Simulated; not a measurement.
**LaPd$_{3}$: reading a single point**

```xyz
4
Lattice="4.2248 0.0000 0.0000 0.0000 4.2248 0.0000 0.0000 0.0000 4.2248" Properties=species:S:1:pos:R:3 pbc="T T T"
Pd    0.0000    2.1124    2.1124
Pd    2.1124    0.0000    2.1124
Pd    2.1124    2.1124    0.0000
La    0.0000    0.0000    0.0000
```

Method: PBE, no spin polarisation; PAW, plane waves to 420 eV, 8×8×8 Γ-centred mesh, fermi-dirac occupations (width 0.1 eV), atoms fixed.

Problem. Is it stable against the elements?

Solution. -0.80 eV an atom against the elements' usual phases (free molecules for gases, crystals otherwise, with no correction for O₂ or N₂), so it is bound against them; other compounds may still compete. Relaxing would lower it.

Problem. Are the atoms at rest?

Solution. The forces vanish by the symmetry of the sites.

Problem. Metal or insulator?

Solution. It is a metal, with about 1.1 states/eV a cell as the mean within 0.25 eV of the Fermi level, mostly La d (37 %), La s (25 %) and Pd d (20 %).

Problem. Is the cell too large or too small?

Solution. The pressure is 0.5 GPa (compression positive), so with the atoms held at these fractions the cell is close to zero pressure.

Problem. Describe some of the short contacts.

Solution. Pd–Pd at 2.99 Å: least valence density 0.21 e/Å³ and ELF 0.22 there. Pd–La at 2.99 Å: least valence density 0.23 e/Å³ and ELF 0.14 there. Both are smooth PAW fields, read partly inside the augmentation spheres.

Origin: a database entry at a rescaled volume. Caveats: f levels without a U or exact exchange are poorly placed.

Time and hardware: the run behind this (4 atoms in its input) took 18 s (wall time) on one thread (processor not recorded). The program was a development build.
